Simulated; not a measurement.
**RaSi₂ (space group P-3m1, from a cell of BaSi2)**

Method: PBEsol, scalar-relativistic; no spin polarisation; PAW, 600 eV, Γ-centred 10×10×6 mesh, 0.05 eV Gaussian smearing; PAW files: the program's generated set soft_2.

```
CELL_PARAMETERS angstrom
4.05581 0.00000 0.00000
-2.02791 3.51243 0.00000
0.00000 0.00000 5.46707
ATOMIC_POSITIONS crystal
Ra 0.00000 0.00000 0.00000
Si 0.33333 0.66667 0.44137
Si 0.66667 0.33333 0.55863
```

The structure was built from a prototype; whether the compound forms in it isn't claimed.

The cell is relaxed to zero pressure at this level.

Path: Γ–M–K–Γ–A–L–H–A | L–M | H–K, with Γ = (0.000, 0.000, 0.000), M = (0.500, 0.000, 0.000), K = (0.333, 0.333, 0.000), A = (0.000, 0.000, 0.500), L = (0.500, 0.000, 0.500), H = (0.333, 0.333, 0.500) in reciprocal vectors of the calculation's cell.

**Question.** Is it a metal or an insulator, and if it has a gap, where are the band edges on this path?

**Answer.** A metal: bands cross the Fermi level.

Levels between -6 and 5 eV from the Fermi level at the path's named points:
| point | below E_F (eV) | above E_F (eV) |
| --- | --- | --- |
| Γ | -2.64 -1.82 -1.82 -1.50 | 0.16 1.91 1.91 3.63 3.74 3.74 4.85 4.85 |
| M | -3.21 -2.82 -0.84 -0.11 | 1.01 2.43 4.50 |
| K | -4.94 -2.20 -2.20 | 2.32 2.32 3.60 4.74 |
| A | -4.92 -1.67 -1.67 | 0.21 1.06 1.06 1.06 1.83 2.59 2.59 4.57 |
| L | -3.19 -2.23 -1.48 | 0.45 2.26 2.40 4.55 |
| H | -3.95 -1.12 -1.12 | 1.58 3.31 3.31 4.00 4.00 4.75 4.75 4.91 |

For elements this heavy, spin–orbit coupling would shift levels and gaps; it isn't included here.

Cost: a run of the PBEsol single point behind this (3 atoms in its input) took 16 s (wall time) on 4 threads of Arm Neoverse V1, with a peak memory of 0.85 GiB. Command: `dft run input.yaml --threads 4 --pin off --max-ram 4096MiB --backend cpu --events-out ev --progress --plain --runs-dir out`. The host was shared, and the program was a development build.
